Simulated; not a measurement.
**Calculated with an electronic-structure code: Ba3Cd2As4, vacancy hop by nudged elastic band**

Input:

```yaml
crystal:
  lattice:
    - [-2.7e-07, 9.123318, -1.1e-07]
    - [8.45930507, -2.28082925, 3.0e-08]
    - [2.745282, 0.0, -6.689687]
  atoms:
    - { symbol: Ba, position: [0.06767727, 0.28430994, 0.42021478] }
    - { symbol: Ba, position: [0.4297401, 0.71834841, 0.57375691] }
    - { symbol: Ba, position: [-0.00075085, 0.00081523, -0.00214597] }
    - { symbol: Cd, position: [0.16612204, 0.66327482, 0.97210971] }
    - { symbol: Cd, position: [0.33578337, 0.3394673, 0.02646963] }
    - { symbol: As, position: [0.10179163, 0.41608235, 0.80755802] }
    - { symbol: As, position: [0.39708727, 0.58986125, 0.19028316] }
    - { symbol: As, position: [0.25311842, 0.98633085, 0.67804356] }
    - { symbol: As, position: [0.25432127, 0.01227247, 0.3323047] }
    - { symbol: Ba, position: [0.92850876, 0.71053642, 0.57556809] }
    - { symbol: Ba, position: [0.50264805, 0.00801436, -0.00371883] }
    - { symbol: Cd, position: [0.66622178, 0.65942586, 0.9709052] }
    - { symbol: Cd, position: [0.83587369, 0.34091717, 0.02866372] }
    - { symbol: As, position: [0.60376885, 0.41684582, 0.80839217] }
    - { symbol: As, position: [0.89628469, 0.58230695, 0.19270622] }
    - { symbol: As, position: [0.75050478, 0.99020473, 0.67491943] }
    - { symbol: As, position: [0.75696201, 0.01042259, 0.32688922] }
kpoints:
  mp_grid: { grid: [2, 2, 2] }
magnetization:
  spin_polarized: false
scf:
  occupations: { method: fermi_dirac, width: 0.05 }
hamiltonian:
  pseudopotentials: { kind: paw }
  xc: pbe
basis:
  ecutwfc: 420
neb:
  images: 3
  relax_end_points: true
  climbing: true
  f_tol: 0.1
  max_iterations: 40
  order_check: false
  final_atoms:
    - { symbol: Ba, position: [0.06767727, 0.28430994, 0.42021478] }
    - { symbol: Ba, position: [0.4297401, 0.71834841, 0.57375691] }
    - { symbol: Ba, position: [-0.00075085, 0.00081523, -0.00214597] }
    - { symbol: Cd, position: [0.16612204, 0.66327482, 0.97210971] }
    - { symbol: Cd, position: [0.33578337, 0.3394673, 0.02646963] }
    - { symbol: As, position: [0.10179163, 0.41608235, 0.80755802] }
    - { symbol: As, position: [0.39708727, 0.58986125, 0.19028316] }
    - { symbol: As, position: [0.25311842, 0.98633085, 0.67804356] }
    - { symbol: As, position: [0.25432127, 0.01227247, 0.3323047] }
    - { symbol: Ba, position: [0.92850876, 0.71053642, 0.57556809] }
    - { symbol: Ba, position: [0.56867316, 0.28340474, -0.57803532] }
    - { symbol: Cd, position: [0.66622178, 0.65942586, 0.9709052] }
    - { symbol: Cd, position: [0.83587369, 0.34091717, 0.02866372] }
    - { symbol: As, position: [0.60376885, 0.41684582, 0.80839217] }
    - { symbol: As, position: [0.89628469, 0.58230695, 0.19270622] }
    - { symbol: As, position: [0.75050478, 0.99020473, 0.67491943] }
    - { symbol: As, position: [0.75696201, 0.01042259, 0.32688922] }
```

Launch command:

```bash
dft run input.yaml --threads 4 --pin off --max-ram 8192MiB --backend cpu --events-out ev --progress --plain --runs-dir out
```

Origin of the cell: a database entry, scaled a little.

The cell is 2×1×1 cells of Ba3Cd2As4 with one Ba taken out; atom 11 (Ba) hops into the empty site, 3.92 Å away before the end points are relaxed. All atoms were shaken by about 0.02 Å first.

Output (shortened):

```
SCF iter   1: F=—  HF=-101625.996858 eV  Δρ=1.97e-3  dr2=4.82e-2  defer=95
SCF iter   2: F=—  HF=-101625.990145 eV  Δρ=9.63e-4  dr2=8.82e-3  defer=132
SCF iter   3: F=—  HF=-101625.989099 eV  Δρ=5.19e-4  dr2=3.12e-3  defer=132
[… 3 lines left out …]
SCF iter   7: F=—  HF=-101625.988387 eV  Δρ=9.36e-6  dr2=1.20e-6  defer=132
SCF iter   8: F=—  HF=-101625.988387 eV  Δρ=4.09e-6  dr2=2.48e-7  defer=132
SCF iter   9: F=-101625.988387 eV  HF=-101625.988387 eV  Δρ=1.60e-6  dr2=3.03e-8
NEB iter   1: max|band force component| = 2.778e0 eV/Å  barrier→ = 1.8758 eV  barrier← = 2.4143 eV  Δτ_max = 0.2000 Å  (48 SCF iters)
NEB iter   2: max|band force component| = 1.070e0 eV/Å  barrier→ = 0.8801 eV  barrier← = 1.4187 eV  Δτ_max = 0.1421 Å  (28 SCF iters)
NEB iter   3: max|band force component| = 3.355e-1 eV/Å  barrier→ = 0.6481 eV  barrier← = 1.1866 eV  CI = image 2  Δτ_max = 0.2000 Å  (26 SCF iters)
NEB iter   4: max|band force component| = 1.535e-1 eV/Å  barrier→ = 0.5385 eV  barrier← = 1.0770 eV  CI = image 2  Δτ_max = 0.1971 Å  (27 SCF iters)
NEB iter   5: max|band force component| = 1.371e-1 eV/Å  barrier→ = 0.4191 eV  barrier← = 0.9576 eV  CI = image 2  Δτ_max = 0.1961 Å  (27 SCF iters)
NEB iter   6: max|band force component| = 1.953e-1 eV/Å  barrier→ = 0.3396 eV  barrier← = 0.8781 eV  CI = image 2  Δτ_max = 0.0992 Å  (26 SCF iters)
NEB iter   7: max|band force component| = 7.193e-1 eV/Å  barrier→ = 0.3113 eV  barrier← = 0.8499 eV  CI = image 1  Δτ_max = 0.1983 Å  (25 SCF iters)
NEB iter   8: max|band force component| = 6.338e-1 eV/Å  barrier→ = 0.3605 eV  barrier← = 0.8991 eV  CI = image 1  Δτ_max = 0.1980 Å  (27 SCF iters)
NEB iter   9: max|band force component| = 6.540e-1 eV/Å  barrier→ = 0.3729 eV  barrier← = 0.9114 eV  CI = image 1  Δτ_max = 0.1981 Å  (26 SCF iters)
NEB iter  10: max|band force component| = 3.222e-1 eV/Å  barrier→ = 0.3707 eV  barrier← = 0.9092 eV  CI = image 1  Δτ_max = 0.1197 Å  (25 SCF iters)
NEB iter  11: max|band force component| = 9.396e-2 eV/Å  barrier→ = 0.3704 eV  barrier← = 0.9089 eV  CI = image 1  Δτ_max = 0.0000 Å  (23 SCF iters)
--- NEB band (5 images, 11 band iterations, 308 SCF iterations, 63 more in tests of the images' electronic states and relaxations of end points) ---
  forward barrier  = 0.370404 eV
  backward barrier = 0.908936 eV
  lagrangian_above_aufbau_ev (what the smearing adds, to first order; not taken off the barriers): saddle image -0.023038 eV, end points -0.031171 and -0.042160 eV
  climbing image's point = of an order that was not read
  energies are F+E_penalty+E_count in eV, relative to image 0
  image     s (Å)  Δ vs image 0  max|band force component| (eV/Å)
      0    0.0000      0.000000                                 —
  *   1    1.5997      0.370404                          7.801e-3
      2    2.9496      0.328166                          9.396e-2
      3    4.2994     -0.061509                          3.060e-2
      4    5.6494     -0.538532                                 —
```

The converged band:

```tsv
image	path over all atoms (Å)	ΔF (eV)	Ba x	y	z (Å)
0	0.00	0.000	0.06	4.58	0.25
1	1.60	0.370	-0.06	4.59	1.33
2	2.95	0.328	0.09	4.74	2.38
3	4.30	-0.062	0.59	4.69	3.30
4	5.65	-0.539	0.85	4.57	3.74
```

Highest image (1), forces in eV/Å:

```xyz
17
Lattice="0.000 9.123 0.000 8.459 -2.281 0.000 2.745 0.000 -6.690" Properties=species:S:1:pos:R:3:forces:R:3 pbc="T T T" image=1
Ba    3.823    0.027   -2.696    0.004    0.002   -0.004
Ba    7.405    2.310   -3.756   -0.002   -0.001    0.000
Ba    0.130    0.065   -0.201    0.002   -0.001    0.000
Cd    8.343   -0.112   -6.378   -0.005    0.000    0.006
Cd    3.083    2.448   -0.387   -0.003   -0.005    0.004
As    5.733    0.033   -5.537    0.003    0.006    0.004
As    5.852    2.207   -0.961    0.007    0.000    0.000
As   10.163   -0.637   -4.433   -0.003   -0.002    0.008
As    1.111    2.506   -2.291    0.002   -0.002   -0.007
Ba    7.315    6.819   -3.916   -0.002   -0.003   -0.002
Ba   -0.055    4.590    1.330    0.000    0.001   -0.004
Cd    8.303    4.603   -6.545   -0.002   -0.001   -0.002
Cd    2.886    6.633   -0.432    0.001   -0.003   -0.005
As    5.752    4.536   -5.410   -0.003    0.002    0.002
As    5.474    6.825   -1.296    0.000    0.002   -0.002
As   10.116    5.226   -4.475    0.000    0.003    0.005
As    0.932    6.776   -2.315    0.002    0.001   -0.003
```

Barrier of this path: 0.37 eV forwards, 0.91 eV backwards, after 11 band iterations.

Caveats: the k mesh is coarse if the cell is a metal; a small cell with a neutral vacancy and no spin, whose shape can make like sites unlike; the cell is held at a rescaled volume, and strain moves barriers; the hop was drawn among near neighbours and need not be the easiest path; few images and a loose tolerance, and neither the top nor the ends were tested for their order.

The run took 8.1 min on 4 threads of Arm Neoverse V2, on a shared host, peak memory 3.1 GiB, from the program's own first density.
